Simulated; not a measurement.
Consider the following.

ZrO2:
```cif
data_O2Zr
_chemical_formula_sum 'Zr1 O2'
_space_group_name_H-M_alt 'P 1'
_space_group_IT_number 1
_cell_length_a 3.59875
_cell_length_b 3.59875
_cell_length_c 3.59875
_cell_angle_alpha 60.000
_cell_angle_beta 60.000
_cell_angle_gamma 60.000
loop_
_space_group_symop_operation_xyz
  'x, y, z'
loop_
_atom_site_label
_atom_site_type_symbol
_atom_site_fract_x
_atom_site_fract_y
_atom_site_fract_z
_atom_site_occupancy
Zr1 Zr 0.00000 0.00000 0.00000 1
O1 O 0.25000 0.25000 0.25000 1
O2 O 0.75000 0.75000 0.75000 1
```

This is the r²SCAN-relaxed structure.

Problem. All from r²SCAN (plane waves, PAW), unless another level is named. Give the Bader charges.

Solution. Zr +2.72, O -1.36 e.

Space group Fm-3m (fluorite). This is a known high-temperature phase of the composition, computed here at zero pressure and temperature. The r²SCAN relaxation kept the symmetry of its start; its stability against distortions is not shown here. No spin polarisation was allowed.

Potentials: the later of the program's two PAW sets.
